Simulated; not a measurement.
A starting guess for VSi2:

```
CELL_PARAMETERS angstrom
      4.46493     0.00000     0.00000
     -2.23246     3.86674     0.00000
      0.00000     0.00000     6.42177
ATOMIC_POSITIONS crystal
  V  0.50000 0.00000 0.00000
  V  0.50000 0.50000 0.33333
  V  0.00000 0.50000 0.66667
  Si 0.16559 0.33118 0.00000
  Si 0.83441 0.16559 0.33333
  Si 0.66882 0.83441 0.66667
  Si 0.83441 0.66882 0.00000
  Si 0.16559 0.83441 0.33333
  Si 0.33118 0.16559 0.66667
```
Starting moments (μB, in the order of the atoms V V V Si Si Si Si Si Si): 2.0 2.0 2.0 0.0 0.0 0.0 0.0 0.0 0.0.

**Question.** What pressure and largest force component does PBE in a plane-wave PAW code find here?

**Answer.** 6.3 GPa and 0.25 eV/Å.

**Question.** Cell and atoms are relaxed under the start's symmetry. What changes?

**Answer.** The volume grows by 3.6 % and the energy changes by -17 meV/atom; space group P6_222. Structure at the end of this first relaxation, on a coarse k-mesh:
```
CELL_PARAMETERS angstrom
      4.56229     0.00000     0.00000
     -2.28115     3.95106     0.00000
      0.00000     0.00000     6.37330
ATOMIC_POSITIONS crystal
  V  0.50000 0.00000 0.00000
  V  0.50000 0.50000 0.33333
  V  0.00000 0.50000 0.66667
  Si 0.16314 0.32629 0.00000
  Si 0.83686 0.16314 0.33333
  Si 0.67371 0.83686 0.66667
  Si 0.83686 0.67371 0.00000
  Si 0.16314 0.83686 0.33333
  Si 0.32629 0.16314 0.66667
```

The cell was relaxed with PBE under the symmetry of its start. The workflow began spin-polarised and lost its moments.

Potentials: the later of the program's two PAW sets.
